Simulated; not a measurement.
ScF₃:
```
ScF3
1.0
    4.02136     0.00000     0.00000
    0.00000     4.02136     0.00000
    0.00000     0.00000     4.02136
Sc F
1 3
Direct
  0.00000   0.00000   0.00000
  0.00000   0.00000   0.50000
  0.50000   0.00000   0.00000
  0.00000   0.50000   0.00000
```

Relaxed with PBEsol. Special points in fractions of this cell's reciprocal vectors: Γ (0.000, 0.000, 0.000); X (0.000, 0.500, 0.000); M (0.500, 0.500, 0.000); R (0.500, 0.500, 0.500).

Task: List the band energies nearest the valence-band maximum at these points for the unnamed program at the PBEsol level (PAW).

Result: In eV from the valence-band maximum; about four levels below and three above (degenerate sets whole), none deeper than 8.9 eV; points with the same levels are listed once.

```tsv
k	below	above
Γ	-0.58 -0.58 -0.58 -0.53 -0.53 -0.53	6.26 6.26 6.26
X	-1.14 -1.14 -0.69 -0.54 -0.54	6.30 7.15 7.15
M	-1.12 -1.12 -0.93 -0.93 0.00	7.18 7.18 7.81
R	-2.23 -2.23 -2.23 0.00 0.00 0.00	7.85 7.85 7.85
```

Space group Pm-3m (ReO3 type). The first step of the workflow began from a Materials Project structure, measured or hypothetical; the Crystallography Open Database files this formula in space group No. 221, but the cells were not matched. Whether it is the stable phase at ambient conditions was not checked. The cell was relaxed with PBEsol under the symmetry of its start; its stability against distortions is not shown here. No spin polarisation was allowed.

Potentials: the earlier of the program's two PAW sets. The files were generated under PBE; for other functionals the program regenerates the frozen cores, and for LDA and PBEsol the local potential too.
